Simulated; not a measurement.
Tb (hcp (Mg type), space group No. 194) is relaxed with plane-wave PAW PBEsol. What lattice parameters of the conventional cell result?

a = 3.474 Å, c = 5.557 Å.

These are the values of the symmetrised cell.

Its a lies over 2 % below tabulated measurements. The valence state is not the cause: the moments of about 6 μB per atom fit the usual trivalent 4f⁸ terbium.

Space group P6_3/mmc (hcp (Mg type)). Symmetry was held in the PBEsol relaxation, as lowered by the spin order. The final state is antiferromagnetic, chosen from 3 collinear starts compared on coarse meshes (ties went to the first, and starts can fall back to one state), not a proven ground state. Textbook magnetic order: helical, then ferromagnetic on cooling. The 4f shell is in the valence, and the state reached may lie above the lowest one. Other orbital occupations within this spin state were not tried. No Hubbard U is applied. Point labels and valley counts follow the cell and symmetry of the run, lower than the named group. Axis ratios of metals converge slowly with the k-mesh, so a and c are less sure than the volume. Spin–orbit coupling is left out wherever it is not named.

Potentials: the later of the program's two PAW sets.
